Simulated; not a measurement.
## ThTe: relaxation

The input file (plane waves):

```yaml
crystal:
  lattice:
    - [3.795815, 0.0, 0.0]
    - [0.0, 3.795815, 0.0]
    - [0.0, 0.0, 3.795815]
  atoms:
    - { symbol: Th, position: [0.0, 0.0, 0.0] }
    - { symbol: Te, position: [0.5, 0.5, 0.5] }
  symmetry: { tolerance: 0.0003 }
kpoints:
  mp_grid: { grid: [9, 9, 9], shift: [0, 0, 0] }
magnetization:
  spin_polarized: false
scf:
  occupations: { method: fermi_dirac }
  lower_state_search: "off"
hamiltonian:
  pseudopotentials: { kind: paw }
  xc: pbe
basis:
  ecutwfc: 420
  fft_grid_basis: typed
relax:
  max_steps: 60
  cell: { p_target: 0.0 }
  f_tol: 0.03
output:
  forces: true
  stress: true
  eigenvalues: true
  bader: true
  populations: true
  elf: true
  write_potential: true
  volumetric_format: npy
  dos:
    e_range: [-12, 8]
    de: 0.05
    projected: { site_lists: { Te: [Te], Th: [Th] } }
checkpoint:
  read: saved_state
```

Run with:

```bash
dft run input.yaml --threads 2 --pin off --max-ram 2560MiB --backend cpu --events-out ev --progress --plain --runs-dir out
```

Origin of the cell: a database entry, scaled a little.

The smearing width isn't typed, so it takes its default of 0.1 eV.

The saved state is a converged single point of the same cell.

Steps («new basis» is an SCF on plane waves selected anew at the same cell):

| step | ΔF (meV/atom) | max force component (eV/Å) | P (GPa) | volume (Å³) | SCF iterations | step was |
| --- | --- | --- | --- | --- | --- | --- |
| 1 | 0.0 | 0.000 | 4.24 | 54.69 | 5 | accepted |
| 2 | 4.2 | 0.000 | -3.95 | 60.33 | 6 | rejected |
| 3 | -15.9 | 0.000 | -0.23 | 57.39 | 8 | accepted |
| 4 | -16.0 | 0.000 | -0.02 | 57.25 | 4 | accepted |
| 5 | -16.2 | 0.000 | -0.02 | 57.25 | 5 | new basis |

The starting structure.

Space group Pm-3m (No. 221); the run's cell has a = 3.796 Å, b = 3.796 Å, c = 3.796 Å, α = 90.00°, β = 90.00°, γ = 90.00°. Shortest distances: Te–Th 3.29 Å.

After:

Space group Pm-3m (No. 221); the run's cell has a = 3.854 Å, b = 3.854 Å, c = 3.854 Å, α = 90.00°, β = 90.00°, γ = 90.00°. Shortest distances: Te–Th 3.34 Å.

```xyz
2
Lattice="3.8541 0.0000 0.0000 0.0000 3.8541 0.0000 0.0000 0.0000 3.8541" Properties=species:S:1:pos:R:3 pbc="T T T"
Th    0.0000    0.0000    0.0000
Te    1.9271    1.9271    1.9271
```

* Free energy lowered by: 16.2 meV/atom
* Volume change: 4.68 %
* Final pressure: -0.02 GPa
* Relaxation steps listed: 5
* Gap on the mesh: none (metal)

Caveats: no spin-orbit coupling, though heavy elements are present; the relaxation held the start's symmetry, so the end may be a saddle point.

It ran for 18 s of wall time on 2 CPU thread(s) of a shared host, from a saved density.
